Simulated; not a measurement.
**Cs2Ag6Te, settings compared**

Run with:

```bash
dft run input.yaml --threads 1 --pin off --max-ram 2560MiB --backend cpu --events-out ev --progress --plain --runs-dir out
```

Input:

```yaml
crystal:
  lattice:
    - [0.12828396, 5.04540996, 5.1302964]
    - [5.05870215, 0.2190033, 5.03957705]
    - [5.23089305, 5.12688252, 0.04681239]
  atoms:
    - { symbol: Ag, position: [0.743618, 0.232669, 0.258602] }
    - { symbol: Ag, position: [0.266076, 0.724145, 0.244133] }
    - { symbol: Ag, position: [0.234057, 0.758493, 0.748677] }
    - { symbol: Ag, position: [0.765936, 0.244908, 0.730454] }
    - { symbol: Ag, position: [0.257382, 0.247978, 0.729042] }
    - { symbol: Ag, position: [0.744323, 0.754817, 0.244246] }
    - { symbol: Te, position: [0.014039, 0.973171, 0.001469] }
    - { symbol: Cs, position: [0.237295, 0.284858, 0.239512] }
    - { symbol: Cs, position: [0.751298, 0.754414, 0.75557] }
kpoints:
  mp_grid: { grid: [3, 3, 3], shift: [0.5, 0.0, 0.0] }
magnetization:
  spin_polarized: false
scf:
  occupations: { method: fermi_dirac }
hamiltonian:
  pseudopotentials: { kind: paw }
  xc: r2scan
basis:
  ecutwfc: 500
output:
  forces: true
  stress: true
  eigenvalues: true
```

Origin of the cell: a known structure type with other elements, at an estimated volume, so it need not be a known compound.

The smearing width isn't typed, so it takes its default of 0.1 eV.

Output of this run (shortened):

```
Pseudopotentials: kind: paw
Pseudopotential: Ag, paw, valence charge 19, recommended cutoff 500 eV (meta_gga), Ag.paw
Pseudopotential: Te, paw, valence charge 16, recommended cutoff 500 eV (meta_gga), Te.paw
Pseudopotential: Cs, paw, valence charge 9, recommended cutoff 500 eV (meta_gga), Cs.paw
Functional definition: r2SCAN
  exchange = r2scan_x(k0 = k0, k1 = k1, a1 = a1)
  correlation = r2scan_c
Crystal: 9 atoms, lattice volume = 255.675 Å³
Basis set: ecut = 500 eV, 6473 PW (Γ), exchange–correlation on 216×216×216 points (64 copies of the dense FFT grid, shifted against one another)
Bands: 89, of which v1, the nominal top of the filled ones, is band 74 counted from 1 (73 counted from 0)
Symmetry: 1 space group operations
[… 11 lines left out …]
Initial density: superposition of atomic densities (neutral atoms: chi_scale 0, normalization atom), corrected by the library's trained network
Functional: x = r2scan, c = r2scan; τ floored in thin density (d = 2e-4 eV/Å³)
SCF iter   1: F=—  HF=-63985.215045 eV  Δρ=6.85e-3  dr2=1.81e-1  dr2_τ=3.04e-2  defer=27
SCF iter   2: F=—  HF=-63985.255880 eV  Δρ=3.58e-3  dr2=5.13e-2  dr2_τ=2.46e-3  defer=46
SCF iter   3: F=—  HF=-63985.247027 eV  Δρ=1.39e-3  dr2=1.60e-2  dr2_τ=2.52e-4  defer=46
SCF iter   4: F=—  HF=-63985.243780 eV  Δρ=6.24e-4  dr2=2.15e-3  dr2_τ=3.31e-5  defer=46
SCF iter   5: F=—  HF=-63985.243558 eV  Δρ=2.10e-4  dr2=2.23e-4  dr2_τ=6.44e-6  defer=46
SCF iter   6: F=—  HF=-63985.243577 eV  Δρ=7.45e-5  dr2=2.76e-5  dr2_τ=7.49e-7  defer=46
SCF iter   7: F=—  HF=-63985.243518 eV  Δρ=3.69e-5  dr2=4.90e-6  dr2_τ=2.94e-7  defer=46
SCF iter   8: F=—  HF=-63985.243518 eV  Δρ=1.68e-5  dr2=1.27e-6  dr2_τ=4.59e-8  defer=46
SCF iter   9: F=—  HF=-63985.243518 eV  Δρ=6.57e-6  dr2=3.26e-7  dr2_τ=5.13e-9  defer=46
SCF iter  10: F=-63985.243518 eV  HF=-63985.243518 eV  Δρ=3.39e-6  dr2=6.03e-8  dr2_τ=1.28e-9
SCF 1 converged in 10 iterations: F = -63985.243518 eV  dr2 = 6.03e-8
SCF converged after 10 iterations
Free energy (F): -63985.243518 eV
Harris-Foulkes:  -63985.243518 eV  (|F-HF|=3.61e-9)
Internal energy: -63985.041405 eV  (E = F + TS)
E sigma→0 (E₀):  -63985.142462 eV
Entropy (-TS):   -0.202113 eV (-22.457 meV/atom)
Fermi energy:    10.587228 eV
--- Per-component energies (eV) ---
  E_band       = -2620.432514
  E_kinetic    = 3648.662006
  E_local      = -21941.890702  (includes V_loc(G=0)·N_el)
  E_nonlocal   = 240.022591
  E_hartree    = 10135.831782
  E_xc         = -1510.003186
  E_vxc        = -1966.198799  (∫ρ·V_xc dr)
  E_paw        = -38414.886487  (= ΣΔE_a)
  E_vpaw       = -3008.314318  (= ΣTr[D̂ρ^β])
  E_aug_tail   = 0.000336  (compensation charges beyond the density's cutoff)
  E_vtau       = 135.634035  (kinetic-family band-sum trace: ∫τ·v_τ [+ j·A + Jᵃ·Aᵃ] dr)
  E_ewald      = -16140.106496
  E_core_change = -2.671251  (= ΣΔE_core)
  E_smearing   = -0.202113  (= −TS)
  Σ components = -63985.243518   (vs F -63985.243518, Δ=0.00e0)
--- Forces (eV/Å), atoms counted from 1 ---
  atom   1  Ag     1.838833    -0.131516     0.007385
[… 3 lines left out …]
  atom   5  Ag     0.036418    -0.157709     1.872335
  atom   6  Ag     0.435749    -0.129603    -2.981127
  atom   7  Te     2.274808    -0.569578     1.103108
  atom   8  Cs    -0.725455     0.076119    -0.440380
  atom   9  Cs    -0.275519    -0.022171    -0.220590
  max |Σ_I F_I| component: 1.21e-5 eV/Å
--- Stress (GPa, compression-positive) ---
        6.844188       0.843227      -0.001914
        0.843227       5.826945       0.167650
       -0.001914       0.167650       5.607289
  P = ⅓ Tr σ = 6.0928 GPa (60.928 kbar)
```

The same input was run again with these changes:

1. `total_charge` default → 1; `basis.xc_grid` default → 4
2. `crystal.symmetry` default → { detect: false }
3. `scf.n_extra_bands` default → 32
4. `hamiltonian.hubbard` default → { sites: [{ species: Te, l: f, u_eff: 30.0 }] }; `scf.max_iter` default → 80

```json
{"run": "base", "end": "converged", "SCF iterations": "10", "P (GPa)": "6.09", "max force component (eV/Å)": "4.086", "moment (μB)": "–", "ΔE(σ→0) (meV/atom)": "0"}
{"run": "1", "end": "converged", "SCF iterations": "11", "P (GPa)": "–", "max force component (eV/Å)": "3.944", "moment (μB)": "–", "ΔE(σ→0) (meV/atom)": "–"}
{"run": "2", "end": "converged", "SCF iterations": "10", "P (GPa)": "6.09", "max force component (eV/Å)": "4.086", "moment (μB)": "–", "ΔE(σ→0) (meV/atom)": "0.00"}
{"run": "3", "end": "converged", "SCF iterations": "10", "P (GPa)": "6.09", "max force component (eV/Å)": "4.086", "moment (μB)": "–", "ΔE(σ→0) (meV/atom)": "0.00"}
{"run": "4", "end": "input refused", "SCF iterations": "0", "P (GPa)": "–", "max force component (eV/Å)": "–", "moment (μB)": "–", "ΔE(σ→0) (meV/atom)": "–"}
```

Energies are compared only where functional, datasets, charge and starting cell are the same.

Caveats of the base run: no spin-orbit coupling, though heavy elements are present; the k mesh is coarse if the cell is a metal.

Run 1: charged cell with a uniform background, whose pressure depends on convention; no moments, though an odd count or open d shells may carry them.

The base run took 75 s on 1 thread of Intel(R) Xeon(R) Platinum 8488C (Sapphire Rapids) (shared host), peak memory 1.3 GiB, from the program's own first density.
